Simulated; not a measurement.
## Structure search for ZrSeBr₂

Computed with an electronic-structure code, DFT PBE, scalar-relativistic, plane waves, PAW. Settings: cutoff 420 eV, Γ-centred meshes spaced at most about 0.3 Å⁻¹, and about 0.25 Å⁻¹ or finer for metals (2π included), Gaussian smearing. No spin polarisation.

Formation energies are uncorrected and refer to the elements' standard structures at the same level. The references include crystalline Br.

All energies are static (0 K, no zero-point motion). Only the structures computed here compete, so a lower one can exist. No dispersion correction is applied, so the spacing and binding between layers, chains or molecules are poorly described (P-6m2, P6/mmm), and this can change margins and order among such cells. Kohn–Sham gaps at this level usually fall short of measured ones. The zero gap of P6/mmm may come from the functional, which often closes small gaps. The reference forms of Br and Se are held partly by dispersion forces, which this level lacks.

Invented guesses were relaxed alike, and ends that match in structure were merged. ΔE counts from the first row. Coordination counts Br or Se atoms around Zr (for each partner element, those within 1.25 times its shortest distance or 1.15 times the sum of covalent radii, where it is the nearest in units of that sum or under 1.3). The ends were matched against large subsets of the Crystallography Open Database and the Materials Project, so a missing match doesn't prove that a structure is unreported.

```json
{"#": "1", "reached from": "ordered mixture on the anion sites of rhenium trioxide", "type and space group": "P4/mmm (No. 123)", "atoms": "4", "Å³/atom": "37.6", "coordination": "Zr 6", "ΔE (meV/atom)": "0", "gap on mesh (eV)": "0.57", "in databases": "no match"}
{"#": "2", "reached from": "TaInS2 type (P-6m2)", "type and space group": "P-6m2 (No. 187)", "atoms": "4", "Å³/atom": "28.8", "coordination": "Zr 6", "ΔE (meV/atom)": "462", "gap on mesh (eV)": "0.00", "in databases": "no match"}
{"#": "3", "reached from": "random cell", "type and space group": "P6/mmm (No. 191)", "atoms": "4", "Å³/atom": "36.2", "coordination": "Zr 2", "ΔE (meV/atom)": "1099", "gap on mesh (eV)": "0.00", "in databases": "no match"}
```

The lowest: Space group P4/mmm (No. 123), tetragonal, a = 5.424 Å, c = 5.115 Å. Zr has 2 Se at 2.56 Å and 4 Br at 2.71 Å; Se has 2 Zr at 2.56 Å; around Br lie 2 Zr at 2.71 Å. Its energy over the elements is −1.109 eV/atom. A negative formation energy is needed for stability but isn't enough: competing phases decide. An observed structure of this formula, if there is one, may be missing.

```cif
data_structure
_symmetry_space_group_name_H-M 'P4/mmm'
_symmetry_Int_Tables_number 123
_cell_length_a 5.4241
_cell_length_b 5.4241
_cell_length_c 5.1147
_cell_angle_alpha 90.000
_cell_angle_beta 90.000
_cell_angle_gamma 90.000
_cell_volume 150.48
loop_
_atom_site_label
_atom_site_type_symbol
_atom_site_symmetry_multiplicity
_atom_site_Wyckoff_symbol
_atom_site_fract_x
_atom_site_fract_y
_atom_site_fract_z
_atom_site_occupancy
Zr1 Zr 1 a 0.00000 0.00000 0.00000 1
Se1 Se 1 b 0.00000 0.00000 0.50000 1
Br1 Br 2 f 0.50000 0.00000 0.00000 1
```

The second: Space group P-6m2 (No. 187), hexagonal, a = 3.405 Å, c = 11.490 Å. Around Zr lie 6 Br at 2.72 Å and 6 Zr at 3.40 Å; around Se lie 6 Se at 3.40 Å and 2 Br at 3.86 Å (long contacts); Br is surrounded by 3 Zr at 2.72 Å, 6 Br at 3.40 Å, 1 Br at 3.77 Å and 1 Se at 3.86 Å. Counting Br or Se atoms around Zr, the first and the second both have Zr 6. Cells relaxed within their symmetry can be saddle points.

```
CELL_PARAMETERS angstrom
3.40492 0.00000 0.00000
-1.70246 2.94874 0.00000
0.00000 0.00000 11.49037
ATOMIC_POSITIONS crystal
Zr 0.00000 0.00000 0.50000
Se 0.66667 0.33333 0.00000
Br 0.66667 0.33333 0.66404
Br 0.66667 0.33333 0.33596
```

Some structure types and database cells were kept out of the candidates from the start, so a known form may be missing.
